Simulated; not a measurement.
A starting guess for MgSe:

```
CELL_PARAMETERS angstrom
      1.91286     1.10439     3.27386
     -1.91286     1.10439     3.27386
      0.00000    -2.20878     3.27386
ATOMIC_POSITIONS crystal
  Mg 0.23760 0.23760 0.23760
  Se 0.76240 0.76240 0.76240
```

Question: What pressure and largest force component does PBEsol (plane waves, PAW) find here?

Answer: -0.1 GPa and 0.51 eV/Å.

Question: Cell and atoms are relaxed under the start's symmetry. What changes?

Answer: The volume shrinks by 2.5 % and the energy changes by -42 meV/atom; space group Fm-3m (from R3m). Structure at the end of this first relaxation, on an 8×8×8 k-mesh:
```
CELL_PARAMETERS angstrom
      1.92645     1.11223     3.14585
     -1.92645     1.11223     3.14585
      0.00000    -2.22447     3.14585
ATOMIC_POSITIONS crystal
  Mg 0.25000 0.25000 0.25000
  Se 0.75000 0.75000 0.75000
```

The PBEsol relaxation kept the symmetry of its start as a constraint, which still allows the rise to Fm-3m.

Potentials: the later of the program's two PAW sets.
